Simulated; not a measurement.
NbRu (L1₀ or tetragonal B2, P4/mmm) under volume change, PBE (plane waves, PAW), shape and atoms relaxed at each volume.

```tsv
V (Å³/atom)	E − E(relaxed) (meV/atom)	P (GPa)
14.542	111.9	27.07
15.022	47.0	16.58
15.501	11.1	7.63
15.980	0.0	0.00
16.460	10.0	-6.50
16.939	38.0	-12.04
17.419	81.2	-16.74
```

Question: What does a third-order Birch–Murnaghan fit give for V₀, B₀ and B′?

Answer: V₀ = 15.98 Å³/atom, B₀ = 234 GPa, B′ = 4.3.

The workflow started from an entry of the Crystallography Open Database (COD), which files this formula under 2 space groups. Its standing as an ambient phase is unchecked. Symmetry was held in the PBE relaxation; whether a distortion lowers the energy is not shown. The run is not spin-polarised.

Potentials: the later of the program's two PAW sets.
